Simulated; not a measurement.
PbO:
```
CELL_PARAMETERS angstrom
      3.98419     0.00000     0.00000
      0.00000     3.98419     0.00000
      0.00000     0.00000     5.11982
ATOMIC_POSITIONS crystal
  Pb 0.50000 0.00000 0.23142
  Pb 0.00000 0.50000 0.76858
  O  0.50000 0.50000 0.00000
  O  0.00000 0.00000 0.00000
```

This is the r²SCAN+D4-relaxed structure.

**Question.** All from the unnamed program at the r²SCAN+D4 level (PAW), unless another level is named. Estimate the static dielectric constant ε0 (ions relaxed, cell fixed).

**Answer.** 19.2 (xx = yy), 8.09 (zz).

**Question.** Next, the Bader charges?

**Answer.** Pb +1.23, O -1.23 e.

**Question.** Predict the electronic dielectric constant ε∞ (DFPT).

**Answer.** 6.02 (xx = yy), 5.54 (zz).

**Question.** Give the Born charges (a third of the trace).

**Answer.** Pb +2.87, O -2.87 e.

Space group P4/nmm. Symmetry was held in the r²SCAN+D4 relaxation; of distortions, only those at the zone centre were tested. Spin–orbit coupling is left out wherever it is not named.

Potentials: the later of the program's two PAW sets.
